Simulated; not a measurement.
As (A7 type, space group R-3m)

```xyz
2
Lattice="1.8727 1.0812 3.2515 -1.8727 1.0812 3.2515 0.0000 -2.1624 3.2515" Properties=species:S:1:pos:R:3 pbc="T T T"
As     0.0000     0.0000     2.2703
As     0.0000     0.0000     7.4842
```

In each cell atom 2 (As, nearest neighbour As at 2.517 Å; its periodic images, 3.7 Å or more away, move with it) moves by s·(0.707, 0.707, 0.000) (along Cartesian [110]), the rest being held.

The numbers are results of PBEsol-D3(BJ) (plane waves to 420 eV, PAW, scalar-relativistic), not measurements. k mesh 12×12×12 (Γ-centred), Fermi-Dirac smearing 0.05 eV. Energies are smeared free energies. With partly filled bands, energies and forces of such displacements shift with the k mesh and the smearing. As was relaxed with its symmetry unable to fall. ΔE is measured from the undisplaced structure. The last digit holds for this mesh only.

| s (Å) | ΔE (meV/cell) |
|---|---|
| -0.250 | 125.7 |
| -0.200 | 76.3 |
| -0.150 | 41.3 |
| -0.100 | 17.8 |
| -0.050 | 4.3 |
| 0.000 | 0.0 |
| 0.050 | 3.8 |
| 0.100 | 14.8 |
| 0.150 | 32.0 |
| 0.200 | 56.6 |
| 0.250 | 90.5 |

Problem. What force constant k = d²E/ds² at s = 0 does the table give?

Solution. 3.2 eV/Å². It is the second difference of the nearest points, corrected with the next pair.

Problem. With k = 3.28 eV/Å² from the forces, is the well harmonic out to s = 0.250 Å?

Solution. ½ks² = 102 meV/cell against the computed 90 meV/cell, so the well is softer than harmonic there.

(A displaced cell: forces are minus the slopes of the energy, force constants its curvatures, and phonons follow from these.)
